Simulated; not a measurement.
Problem. Free-standing sheets of Bi2NiSe4, MnBi2Te4-type layer and WAs4Si2, MA2Z4 (prismatic core, outer Z over the empty site)-type layer are relaxed with DFT-PBE with PAW potentials. Aligned at the vacuum level, what band offsets and what type of junction result?

Solution. Bi2NiSe4: VBM -5.09, CBM -4.88 eV; WAs4Si2: VBM -4.64, CBM -4.16 eV. Valence offset 0.45 eV (WAs4Si2 higher), conduction offset 0.72 eV (Bi2NiSe4 lower): type III (broken gap).

Mismatch of the primitive lattice constants: 4.025 against 3.623 Å, 11.1 %.

Natural alignment of Kohn–Sham levels: no interface dipole, strain or quasiparticle shift.

Spin orders computed, not proven ground states: Bi2NiSe4, MnBi2Te4-type layer ferromagnetic. All cells were relaxed under the symmetry of their starts (and spin orders); stability against distortions was not tested throughout. Rows with no word on spin ran without spin polarisation. Scalar-relativistic: spin–orbit coupling is off unless named, which matters more the heavier the elements. Constructed layers (a layer type filled with these elements): Bi2NiSe4, MnBi2Te4-type layer; WAs4Si2, MA2Z4 (prismatic core, outer Z over the empty site)-type layer.

Potentials: the later of the program's two PAW sets.
